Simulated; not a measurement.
Cu:
```xyz
1
Lattice="2.4296 0.0000 0.0000 -1.2148 2.1041 0.0000 0.0000 0.0000 26.0000" Properties=species:S:1:pos:R:3 pbc="T T F"
Cu     0.0000     0.0000    13.0000
```
Free-standing layer in the xy plane with vacuum along z and no interaction between images.

Relaxed with PBE.

Task: All from PBE (plane waves, PAW), unless another level is named. Give the electronic character.

Result: metallic.

Task: Give the work function.

Result: 4.88 eV.

Space group P6/mmm (flat triangular-type). The layer was typed in or built on a layer type; whether it exists free-standing was not checked. It is flat by the symmetry kept. The cell was relaxed with PBE under the symmetry of its start; whether a distortion lowers the energy is not shown. The run is not spin-polarised.

Potentials: the later of the program's two PAW sets.
